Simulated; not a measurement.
CsI (CsCl type, Pm-3m) at seven volumes, LDA (plane waves, PAW), scaled uniformly. One row is withheld.

```csv
V (Å³/atom),P (GPa),gap on the k-mesh (eV)
38.795,2.04,3.60
40.074,1.23,3.68
41.353,0.56,3.74
42.632,0.00,3.80
43.911,?,?
45.190,-0.85,3.71
46.469,-1.17,3.61
```

**Question.** Fit the shown pressures and predict the withheld one.

**Answer.** P = (3/2)B₀(x^(7/2) − x^(5/2))[1 + (3/4)(B′ − 4)(x − 1)] with x = (V₀/V)^(2/3). Least squares on the six rows gives V₀ = 42.633 Å³/atom, B₀ = 17.0 GPa, B′ = 5.15. At V = 43.911, x = 0.9805 and P = -0.47 GPa. The run itself gave -0.47 GPa.

**Question.** Do the same for the gap.

**Answer.** A parabola in y = ln(V/V₀) gives E_g = 3.78 + (0.0)y + (-21)y² eV; at y = 0.0295 that is 3.76 eV. The run gave 3.82 eV, so one smooth curve does not hold; the edges may move to other bands or points.

Symmetry was held in the LDA relaxation. Spin–orbit coupling is left out wherever it is not named.

Potentials: the later of the program's two PAW sets.
